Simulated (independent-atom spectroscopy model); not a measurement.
Simulated: angle-resolved photoelectron peak ratio of a uniform film on a substrate, with effective attenuation lengths from TPP-2M inelastic mean free paths (nominal band gaps) corrected for elastic scattering by the single-scattering albedo, Dirac-Hartree-Slater cross sections, magic-angle geometry in the dipole approximation. Angles are from the surface normal. Film Nb (8.24 g/cm³) on SrTiO₃ (5.12 g/cm³), photon energy 9251.7 eV, peaks Nb 2p3/2 (film) and Ti 1s (substrate).

Attenuation lengths: 8.01 nm for the film peak in the film, 5.23 nm for the substrate peak in the film and 5.83 nm in the substrate.

Question: The model is R = R∞·[1 − exp(−d/(L_f cos θ))]/exp(−d/(L_s cos θ)), with L_f and L_s the lengths of the film and substrate peaks in the film, and R∞ = 2.189 the ratio of the two bulk signals. How thick is the film?

```csv
emission angle (°),film/substrate ratio
0,8.05
10,8.33
20,9.28
30,11.3
40,15.4
45,19.2
50,25.4
55,36.4
```

Answer: d = 8.9 nm. At normal emission 1 − exp(−d/L_f) = 0.671 and exp(−d/L_s) = 0.182, which gives R ≈ 8.05.
